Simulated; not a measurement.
Here is the system:

In$_{2}$HgTe$_{4}$:
```cif
data_HgIn2Te4
_chemical_formula_sum 'In2 Hg1 Te4'
_space_group_name_H-M_alt 'P 1'
_space_group_IT_number 1
_cell_length_a 7.60626
_cell_length_b 7.60626
_cell_length_c 7.60626
_cell_angle_alpha 131.629
_cell_angle_beta 131.629
_cell_angle_gamma 70.815
loop_
_space_group_symop_operation_xyz
  'x, y, z'
loop_
_atom_site_label
_atom_site_type_symbol
_atom_site_fract_x
_atom_site_fract_y
_atom_site_fract_z
_atom_site_occupancy
In1 In 0.25000 0.75000 0.50000 1
In2 In 0.50000 0.50000 0.00000 1
Hg1 Hg 0.00000 0.00000 0.00000 1
Te1 Te 0.85852 0.36147 0.94043 1
Te2 Te 0.63853 0.57896 0.49705 1
Te3 Te 0.42104 0.91809 0.05957 1
Te4 Te 0.08191 0.14148 0.50295 1
```

This is the PBEsol-relaxed structure.

Question: All from DFT-PBEsol with PAW potentials, unless another level is named. Estimate the electron effective mass.

Answer: 0.047, 0.047, 0.096 mₑ (principal values).

Question: And the band gap?

Answer: 0.50 eV (direct).

Question: Give the formation energy from the elements (no fitted shifts).

Answer: -25 kJ/mol of atoms.

Question: Give the valence-band maximum.

Answer: at Γ.

Space group I-4. The first step of the workflow began from a Materials Project structure, measured or hypothetical; the Crystallography Open Database files this formula in space group No. 82, but the cells were not matched. Its standing as an ambient phase is unchecked. The PBEsol relaxation kept the symmetry of its start; whether a distortion lowers the energy is not shown. The references are the lowest solids computed at this level, not always the standard phases. Spin–orbit coupling is left out wherever it is not named.

Potentials: the later of the program's two PAW sets.
